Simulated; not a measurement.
Geometry optimisation: input, command and trajectory.

```yaml
crystal:
  lattice:
    - [3.8299124199, 0.0, 0.0]
    - [0.0, 3.8299124199, 0.0]
    - [0.0, 0.0, 3.5942255017]
  atoms:
    - { symbol: Ca, position: [0.0, 0.0, 0.0] }
    - { symbol: Zn, position: [0.5, 0.5, 0.5] }
basis:
  ecutwfc: 420
kpoints:
  mp_grid: { grid: [12, 12, 12] }
hamiltonian:
  xc: pbe
scf:
  occupations: { method: gaussian, width: 0.1 }
output:
  forces: true
  stress: true
  eigenvalues: true
relax:
  adjacent_minimum: "off"
  f_tol: 0.008
  max_steps: 40
  cell: { stress_tol: 0.015, fix: [a, b, gamma] }
```

```bash
dft run input.yaml --threads 1 --pin off --max-ram 1331MiB --backend cpu --events-out ev --progress --plain --runs-dir out
```

These are results of DFT PBE, scalar-relativistic, plane waves, PAW, not measurements.

Of 4 frames 3 are shown, positions in Å and forces in eV/Å; the SCF threshold varies from step to step. Steps run on the plane waves of an earlier cell, with a Pulay correction in the pressure. The basis is chosen afresh for the last frame, the zero of the energies, and at times for earlier ones too; energy and pressure step there, also at an unchanged geometry.

```xyz
2
Lattice="3.8299 0.0000 0.0000 0.0000 3.8299 0.0000 0.0000 0.0000 3.5942" Properties=species:S:1:pos:R:3:forces:R:3 pbc="T T T" step=1 free_energy_over_end_meV_per_atom=0.13 pressure_GPa=-1.55
Ca    0.0000    0.0000    0.0000    0.0000    0.0000    0.0000
Zn    1.9150    1.9150    1.7971    0.0000    0.0000    0.0000
2
Lattice="3.8299 0.0000 0.0000 0.0000 3.8299 0.0000 0.0000 0.0000 3.5831" Properties=species:S:1:pos:R:3:forces:R:3 pbc="T T T" step=2 free_energy_over_end_meV_per_atom=0.01 pressure_GPa=-1.47
Ca    0.0000    0.0000    0.0000    0.0000    0.0000    0.0000
Zn    1.9150    1.9150    1.7915    0.0000    0.0000    0.0000
2
Lattice="3.8299 0.0000 0.0000 0.0000 3.8299 0.0000 0.0000 0.0000 3.5754" Properties=species:S:1:pos:R:3:forces:R:3 pbc="T T T" step=4 free_energy_over_end_meV_per_atom=0.00 pressure_GPa=-1.41
Ca    0.0000    0.0000    0.0000    0.0000    0.0000    0.0000
Zn    1.9150    1.9150    1.7877    0.0000    0.0000    0.0000
```

Run time: the PBE cell relaxation behind this (2 atoms in its input) took 14 s on one thread (processor not recorded). The program was a development build.
